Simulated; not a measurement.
FeCo (CsCl type)

```xyz
2
Lattice="2.8387 0.0000 0.0000 0.0000 2.8387 0.0000 0.0000 0.0000 2.8387" Properties=species:S:1:pos:R:3 pbc="T T T"
Fe     0.0000     0.0000     0.0000
Co     1.4193     1.4193     1.4193
```

The slice is a {100} plane (indices of the conventional cell) through the point (0.000, 0.000, 0.000) (fractional), spanned by u = [100] and v = [010] in vectors of this cell: u (2.84 Å) and v (2.84 Å, at 90° to u). It covers one period; positions are fractions (u, v).

Level of theory: r2SCAN (plane waves to 500 eV, PAW, scalar-relativistic). k mesh 16×16×16. These are valence fields of a PAW run, semicore shells included where kept as valence: close to a nucleus they are smooth pseudo fields. FeCo was relaxed with its symmetry unable to fall. Relaxed FeCo ends ferromagnetic. Other magnetic orders were not checked, so this need not be the ground state.

Q: Predict the map of the ELF of the down spins on the slice.

A: 
```
|xxxxx9520001456541000259xxxx|
|xxxxx8520002466642000258xxxx|
|xxxx974100135676531001479xxx|
|xxx98531002467776420013589xx|
|9987531001357787753100135789|
|5554311012467888764210113455|
|2221100124678888876421001122|
|0000001245788888887542100000|
|0000012457888888888754210000|
|0001234678888888888876432100|
|1123456788888888888887654321|
|3445677888888888888888776544|
|5566778888888888888888877665|
|6667788888888888888888887766|
|5566778888888888888888877665|
|3445677888888888888888776544|
|1123456788888888888887654321|
|0001234678888888888876432100|
|0000012457888888888754210000|
|0000001245788888887542100000|
|2221100124678888876421001122|
|5554311012467888764210113455|
|9987531001357787753100135789|
|xxx98531002467776420013589xx|
|xxxx974100135676531001479xxx|
|xxxxx8520002466642000258xxxx|
|xxxxx9520001456541000259xxxx|
|xxxxx9520001356531000259xxxx|
```
Scale: ten equal steps from 0.06 (start of '0') to 0.65 (end of '9'), in the order '0123456789'. Values: ELF of the down spins. The map has 28 points along u (one character each, u = 0 at the left) and 28 along v (v = 0 in the bottom row). Points within 0.5 Å of a nucleus are blanked (x), as the pseudised field means little there.
